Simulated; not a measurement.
A starting guess for rocksalt TaN, a metastable phase (the stable one is hexagonal):

```
CELL_PARAMETERS angstrom
      0.00000     2.11629     2.11629
      2.11629     0.00000     2.11629
      2.11629     2.11629     0.00000
ATOMIC_POSITIONS crystal
  N  0.00000 0.00000 0.00000
  Ta 0.50000 0.50000 0.50000
```

What pressure does plane-wave PAW PBEsol find here?

44.2 GPa.

Cell and atoms are relaxed under the start's symmetry. What changes?

The volume grows by 10.4 % and the energy changes by -125 meV/atom; space group Fm-3m. Structure at the end of this first relaxation, on a coarse k-mesh:
```
CELL_PARAMETERS angstrom
      0.00000     2.18754     2.18754
      2.18754     0.00000     2.18754
      2.18754     2.18754     0.00000
ATOMIC_POSITIONS crystal
  N  0.00000 0.00000 0.00000
  Ta 0.50000 0.50000 0.50000
```

The PBEsol relaxation kept the symmetry of its start. The run is not spin-polarised. Spin–orbit coupling is left out wherever it is not named.

Potentials: the later of the program's two PAW sets.
